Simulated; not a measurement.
Starting cell, TiPbO3 (tetragonal-perovskite type, space group P4mm):

```
TiPbO3
1.0
    3.83878     0.00000     0.00000
    0.00000     3.83878     0.00000
    0.00000     0.00000     4.78233
Ti Pb O
1 1 3
Direct
  0.50000   0.50000   0.48112
  0.00000   0.00000   0.04010
  0.50000   0.50000   0.84495
  0.50000   0.00000   0.36991
  0.00000   0.50000   0.36991
```

In this cell atom 4 (O, nearest neighbour Ti at 1.992 Å; its periodic images, 3.8 Å or more away, move with it) is moved by s towards the nearest neighbour, unit vector (0.000, -0.964, 0.267); all other atoms and the cell stay fixed.

These are PBE (plane waves to 420 eV, PAW, scalar-relativistic) values and carry that method's errors. k mesh 7×7×6 (Γ-centred), Fermi-Dirac smearing 0.05 eV. E stands for the smeared free energy. Spin-orbit coupling is left out, though Pb is heavy. TiPbO3 is run without spin polarisation. TiPbO3 was relaxed with its symmetry unable to fall. ΔE is measured from the undisplaced structure.

```tsv
s (Å)	ΔE (meV/cell)
-0.200	withheld
-0.160	134.7
-0.120	74.9
-0.080	33.1
-0.040	8.3
0.000	0.0
0.040	8.5
0.080	34.6
0.120	80.3
0.160	148.0
0.200	241.4
```

### Question
Fit a polynomial form (powers 2, 3, 4) to the given rows and predict ΔE at s = -0.200.

### Answer
Least squares on the 10 given rows: ΔE = (5201)·s² + (1626)·s³ + (12680)·s⁴, in meV/cell with s in Å; root-mean-square residual 0.09 meV/cell. At -0.200 the fit gives 215.3 meV/cell; the calculation gives 214.0 meV/cell, so the extrapolation is off by 1.3 (+0.6 %). The quadratic term alone would give 208.0 meV/cell.

(A displaced cell: forces are minus the slopes of the energy, force constants its curvatures, and phonons follow from these.)
